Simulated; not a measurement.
Ge$_{2}$Sb$_{2}$Te$_{5}$:
```yaml
crystal:
  lattice:
    - [4.28801, 0.00000, 0.00000]
    - [-2.14401, 3.71353, 0.00000]
    - [0.00000, 0.00000, 55.00000]
  atoms:
    - { symbol: Ge, position: [0.66667, 0.33333, 0.46843] }
    - { symbol: Sb, position: [0.00000, 0.00000, 0.40054] }
    - { symbol: Te, position: [0.00000, 0.00000, 0.50000] }
    - { symbol: Te, position: [0.33333, 0.66667, 0.43761] }
    - { symbol: Te, position: [0.66667, 0.33333, 0.36957] }
    - { symbol: Ge, position: [0.33333, 0.66667, 0.53157] }
    - { symbol: Sb, position: [0.00000, 0.00000, 0.59946] }
    - { symbol: Te, position: [0.66667, 0.33333, 0.56239] }
    - { symbol: Te, position: [0.33333, 0.66667, 0.63043] }
```
The layer is periodic in x and y and isolated along z.

In-plane strain on the PBE-relaxed layer, atoms relaxed; DFT-PBE with PAW potentials. Uniaxial strain lowers the symmetry to C2/m; during the relaxation of the atoms each strained cell keeps its size and the symmetry that the strain leaves, so buckling under compression is not allowed; words on stability below refer to the unstrained layer.

| strain x / y (%) | ΔE (meV/atom) | tension xx (N/m) | tension yy (N/m) | thickness (Å) |
|---|---|---|---|---|
| -4 / -4 | (withheld) | (withheld) | (withheld) | (withheld) |
| -2 / -2 | 6.3 | -2.99 | -2.99 | 14.60 |
| -1 / 0 | (withheld) | (withheld) | (withheld) | (withheld) |
| 0 / 0 | 0.0 | 0.00 | 0.00 | 14.35 |
| 1 / 0 | 0.6 | 1.12 | 0.22 | 14.29 |
| 2 / 2 | 5.8 | 2.53 | 2.53 | 14.10 |
| 4 / 4 | 22.3 | 4.66 | 4.66 | 13.86 |

### Question
Complete the blanks.

### Answer

- -1 / 0, ΔE (meV/atom): 0.6
- -1 / 0, tension xx (N/m): -1.17
- -1 / 0, tension yy (N/m): -0.22
- -1 / 0, thickness (Å): 14.41
- -4 / -4, ΔE (meV/atom): 26.4
- -4 / -4, tension xx (N/m): -6.47
- -4 / -4, tension yy (N/m): -6.47
- -4 / -4, thickness (Å): 14.85

Space group P-3m1. The layer was cut from a bulk crystal (Materials Project mp-1224375); whether it exists free-standing was not checked. The PBE relaxation kept the symmetry of its start; whether a distortion lowers the energy is not shown. Spin–orbit coupling is left out wherever it is not named.

Potentials: the later of the program's two PAW sets.
